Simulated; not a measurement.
BeS:
```
BeS
1.0
    3.27103     0.00000     0.00000
   -1.63551     2.83279     0.00000
    0.00000     0.00000     5.20655
Be S
2 2
Cartesian
  0.00000   0.00000   0.00000
  0.00000   0.00000   2.60327
  0.00000   1.88853   1.30164
  1.63551   0.94426   3.90491
```

x, y and z are the axes in which the lattice vectors are written.

Q: Give the high-frequency dielectric tensor and the Born effective charge tensors of the independent atoms from DFPT, PBEsol (plane waves, PAW).

A: 
ε∞:
```
9.00  0.00  0.00
0.00  9.00  0.00
0.00  0.00  9.92
```
Z* of atom 1 (Be), rows: field, columns: displacement, in e:
```
2.63  0.00  0.00
0.00  2.63  0.00
0.00  0.00  2.83
```
Z* of atom 3 (S), rows: field, columns: displacement, in e:
```
-2.63   0.00   0.00
 0.00  -2.63   0.00
 0.00   0.00  -2.83
```

Space group P6_3/mmc (NiAs type). The start of the workflow was typed in or built on a structure type; neither database checked (COD, Materials Project) lists it. COD files the formula under space group No. 216, so this cell is another polymorph or a model. Whether it is the stable phase at ambient conditions was not checked. Symmetry was held in the PBEsol relaxation. At this level the phase is dynamically unstable (imaginary phonons).

Potentials: the earlier of the program's two PAW sets. The files were generated under PBE; for other functionals the program regenerates the frozen cores, and for LDA and PBEsol the local potential too.
